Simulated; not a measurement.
Method: DFT PBE, scalar-relativistic, plane waves, PAW. Cutoff 420 eV, Γ-centred meshes of about 0.25 Å⁻¹ or finer for metals and 0.3 Å⁻¹ for insulators (2π included), Gaussian smearing. Collinear spin where magnetic atoms keep a moment.

A search for Mg3Co2C relaxed 21 candidates briefly (structure types from databases with the species swapped and random cells on Wyckoff sites, of up to 6 atoms) and refined the best few, then tested the leader with random kicks and opposed magnetic orders.

The zero of energy is the elements' standard structures at the same level; no fitted shifts are applied.

Task: What did the search find?

Result: Space group Pmma (No. 51), orthorhombic, a = 7.487 Å, b = 3.623 Å, c = 6.640 Å. Around Mg on a site of symmetry m lie 3 Co at 2.57–2.63 Å, 1 Co at 2.79 Å, 4 Mg at 2.91–3.05 Å and 2 C at 2.95 Å; Mg on a site of symmetry mm2 is surrounded by 1 C at 2.43 Å, 2 Co at 2.79 Å and 4 Mg at 2.97 Å; Co on a site of symmetry mm2 is surrounded by 2 C at 1.84 Å, 2 Mg at 2.57 Å, 4 Co at 2.62 Å and 4 Mg at 2.79 Å; Co on a site of symmetry 2/m is surrounded by 2 C at 1.87 Å, 4 Co at 2.62 Å and 4 Mg at 2.63 Å; around C lie 4 Co at 1.84–1.87 Å, 1 Mg at 2.43 Å and 4 Mg at 2.95 Å. It came from a random cell (P4/mmm), after a further fall when its atoms were moved at random. Its energy over the elements is +0.03 eV/atom, and it has no gap on the mesh, with no moments. Its phonons weren't computed.

```
Mg Co C
1.0
     7.48675    0.00000    0.00000
     0.00000    3.62294    0.00000
     0.00000    0.00000    6.63973
Mg Co C
6 4 2
Cartesian
  7.0721 1.8115 1.4653
  4.1581 1.8115 1.4653
  0.4147 1.8115 5.1744
  3.3287 1.8115 5.1744
  1.8717 0.0000 0.9338
  5.6151 0.0000 5.7059
  1.8717 1.8115 3.0610
  5.6151 1.8115 3.5788
  3.7434 0.0000 3.3199
  0.0000 0.0000 3.3199
  1.8717 0.0000 3.3661
  5.6151 0.0000 3.2736
```

It is the lowest found for this formula, but the separate elements lie lower; larger cells weren't tried. The reference form of C is held partly by dispersion forces, which this level lacks. The runs of the search kept here took about 280 CPU minutes on Arm Neoverse V1, a shared host. Some types were kept out of the candidates beforehand, so the set may lack a known form.
